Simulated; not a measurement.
NiO (nearly rock salt, R-3m), DFT-PBE with PAW potentials, all energies at zero smearing, with the estimated change up to a 700 eV cutoff added, with one set of potentials and settings (totals compare only within such a set). Cell of 4 atoms (2 Ni, 2 O): -12811.905 eV.

```
element                             reference phase  E (eV/atom)
-------  ------------------------------------------  -----------
Ni       Fm-3m, 1 atoms in the cell, spin-polarised   -5839.7295
O         C2/m, 4 atoms in the cell, spin-polarised    -565.0042
```

Formation energy per atom, worked out: (-12811.905 − 2×(-5839.7295) − 2×(-565.0042))/4 = -0.609 eV/atom (-59 kJ per mol of atoms), at 0 K, without zero-point energy or fitted corrections.

The cell lies within 0.08 Å of space group Fm-3m (rock salt), so the lower symmetry may be a remainder of the relaxation or due to the spin order. Symmetry was held in the PBE relaxation, as lowered by the spin order. The final state is antiferromagnetic, chosen from 3 collinear starts compared on coarse meshes (ties went to the first, and starts can fall back to one state), not a proven ground state. Textbook magnetic order: antiferromagnetic. No Hubbard U is applied. The references are the lowest solids computed at this level, not always the standard phases (solids in place of the gases).

Potentials: the earlier of the program's two PAW sets.
